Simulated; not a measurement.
Molecular dynamics of ThAgPO

The computed numbers are results of PBEsol, scalar-relativistic (no spin polarisation) in a plane-wave PAW code at 420 eV, 4×4×2 k-mesh, Gaussian smearing of 0.05 eV. The datasets are the program's generated set soft_2.

The chain of runs began from a structure of the Materials Project database, expanded in volume; all values here are this work's own. Such entries can be computed or ordered models and not known phases.

A 1×1×1 supercell of the relaxed crystal (8 atoms) starts from its ideal positions with Maxwell–Boltzmann velocities for 900 K; NVT with a Nosé–Hoover thermostat, time step 3.0 fs.

```yaml
crystal:
  lattice:
    - [3.9505894385, 0.0, 0.0]
    - [0.0, 3.9505894385, 0.0]
    - [0.0, 0.0, 8.5874135763]
  atoms:
    - { symbol: Ag, position: [1.0, 0.0, 0.5] }
    - { symbol: Ag, position: [0.5, 0.5, 0.5] }
    - { symbol: O, position: [0.0, 0.0, 1.0] }
    - { symbol: O, position: [0.5, 0.5, 1.0] }
    - { symbol: P, position: [1.0, 0.5, 0.3006122226] }
    - { symbol: P, position: [0.5, 1.0, 0.6993877774] }
    - { symbol: Th, position: [0.0, 0.5, 0.843760551] }
    - { symbol: Th, position: [0.5, 1.0, 0.156239449] }
basis:
  ecutwfc: 420
  ecutrho_ratio: 4
kpoints:
  mp_grid: { grid: [4, 4, 2] }
hamiltonian:
  xc: pbesol
scf:
  occupations: { method: gaussian, width: 0.05 }
output:
  forces: true
  stress: true
  eigenvalues: true
md:
  timestep: 3.0
  n_steps: 30
  ensemble: nvt_nose_hoover
  temperature: 900
  initial_velocities: maxwell_boltzmann
  seed: 440348
```

Launched as:
```sh
dft run input.yaml --threads 8 --pin off --max-ram 12288MiB --backend cpu --events-out ev --progress --plain --runs-dir out
```

Q: How do temperature, potential energy and pressure develop over the first steps?

A: Kinetic energy flows into the lattice: the temperature goes from 900 K to a minimum of 369 K at 48 fs and stands at 377 K after 90 fs, with the potential energy 78 meV/atom over the start. Starting from the bottom of their wells, the modes swing together and trade kinetic for potential energy, and the thermostat adds or takes energy besides: kinetic plus potential energy has changed by 19 meV/atom at the last step. The run is far too short for thermal averages. The temperature counts 3N − 3 degrees of freedom, and the pressure holds the kinetic part.

```tsv
t (fs)	T (K)	E_pot − E_pot(0) (meV/atom)	P (GPa)	rms shift (Å)	drift of the conserved energy (meV/atom)
0.0	900	0.0	0.73	0.000	0.00
3.0	881	2.1	0.81	0.024	-0.04
6.0	827	8.3	0.98	0.048	0.00
9.0	742	18.0	1.25	0.070	0.09
12.0	641	29.6	1.56	0.089	0.22
15.0	542	41.0	1.90	0.106	0.35
18.0	463	50.1	2.20	0.119	0.44
21.0	416	55.5	2.47	0.128	0.45
24.0	402	57.2	2.67	0.135	0.37
27.0	411	56.3	2.82	0.139	0.26
30.0	429	54.4	2.95	0.142	0.16
33.0	442	53.3	3.08	0.144	0.11
36.0	441	53.8	3.23	0.145	0.11
39.0	426	55.9	3.40	0.147	0.16
42.0	402	59.1	3.57	0.148	0.24
45.0	381	62.1	3.72	0.149	0.31
48.0	369	64.0	3.82	0.150	0.35
51.0	373	64.1	3.86	0.149	0.35
54.0	394	62.3	3.84	0.147	0.32
57.0	426	59.4	3.77	0.144	0.27
60.0	463	55.9	3.65	0.141	0.22
63.0	498	53.0	3.51	0.138	0.18
66.0	524	51.1	3.34	0.136	0.17
69.0	538	50.7	3.16	0.135	0.16
72.0	538	52.0	2.98	0.135	0.17
75.0	524	54.9	2.83	0.137	0.19
78.0	497	59.2	2.71	0.140	0.23
81.0	463	64.4	2.61	0.144	0.27
84.0	427	69.8	2.53	0.147	0.33
87.0	396	74.5	2.47	0.151	0.37
90.0	377	77.8	2.44	0.154	0.41
```

Positions (Å) and forces (eV/Å) at t = 72.0 fs:

```xyz
8
Lattice="3.951 0.000 0.000 0.000 3.951 0.000 0.000 0.000 8.587" Properties=species:S:1:pos:R:3:forces:R:3 pbc="T T T"
Ag    4.080   -0.073    4.361   -0.832    0.375   -0.256
Ag    2.023    1.973    4.137    0.290   -0.220    0.487
O     0.031   -0.067    8.675   -0.365    0.434   -0.458
O     1.948    1.900    8.514   -0.106    0.444    0.718
P     3.973    1.984    2.571    0.034   -0.303   -0.189
P     1.928    4.081    5.984    0.401   -0.364    0.322
Th   -0.140    2.092    7.296    1.093   -0.895   -1.307
Th    2.036    3.860    1.336   -0.513    0.529    0.682
```

Run time: 60 s on 8 threads of Arm Neoverse V1, on a shared host, peak memory 0.76 GiB.

Spin–orbit coupling, which matters for such heavy elements, is left out. The k-mesh is coarse, so small energy differences aren't converged.
